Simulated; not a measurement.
Crystals of one structure type (zinc blende) and one family of elements, relaxed and computed with DFT-LDA with PAW potentials.

```json
[
 {"crystal": "AlN", "V (Å³/atom)": "10.23", "K_Hill (GPa)": "210"},
 {"crystal": "GaN", "V (Å³/atom)": "11.06", "K_Hill (GPa)": "?"},
 {"crystal": "BiB", "V (Å³/atom)": "19.80", "K_Hill (GPa)": "87.1"},
 {"crystal": "AlP", "V (Å³/atom)": "20.05", "K_Hill (GPa)": "90.1"}
]
```

### Question
Fit a straight line to ln K against ln V and predict the withheld value.

### Answer
Least squares on the 3 shown rows: ln K = -1.29 × ln V + (8.345), with a scatter of 2 %. For GaN this gives 190. The run itself gave 202. That miss is larger than the scatter, but a line through three points, two of them at nearly the same volume, is too loosely fixed to tell whether GaN departs from the trend.

Constructed cells (a structure type filled with these elements, in neither database checked): BiB, zinc blende. All cells were relaxed under the symmetry of their starts (and spin orders); stability against distortions was not tested throughout. Scalar-relativistic: spin–orbit coupling is off unless named, which matters more the heavier the elements.

Potentials: the later of the program's two PAW sets.
